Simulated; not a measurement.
With PBEsol (plane waves, PAW), BaSi2 in the trigonal phase (P-3m1; Ba on 1a, Si on 2d) relaxes to a = 4.035 Å, c = 5.203 Å. Against the elements it lies at -42 kJ/mol of atoms, with no fitted shifts.

Electronic character: metallic (no gap). Gap from PBEsol with spin–orbit coupling: none (metallic).

An equation-of-state fit gives a bulk modulus of 55.7 GPa. The relaxed-ion elastic constants in GPa are C11 = 123, C12 = 37.7, C13 = 32.2, C14 = -20.7, C33 = 78.0, C44 = 53.9. The elastic constants imply a Debye temperature near 346 K. The highest mode at Γ lies at 415 cm⁻¹.

The first step of the workflow began from a Materials Project structure, measured or hypothetical; the Crystallography Open Database copy checked does not list it. COD files the formula under space group No. 62, 191, so this cell is another polymorph or a model. Its standing as an ambient phase is unchecked. The cell was relaxed with PBEsol under the symmetry of its start; of distortions, only those at the zone centre were tested. As this level gives no gap, shear constants depend on the k-mesh and smearing (Fermi–Dirac, 0.1 eV here). As this level gives no gap, phonon frequencies hold no LO–TO term and depend on the k-mesh and smearing (Fermi–Dirac, 0.1 eV here). The references are the lowest solids computed at this level, not always the standard phases. Scalar-relativistic: spin–orbit coupling is off unless named, which matters more the heavier the elements.

Potentials: the later of the program's two PAW sets.
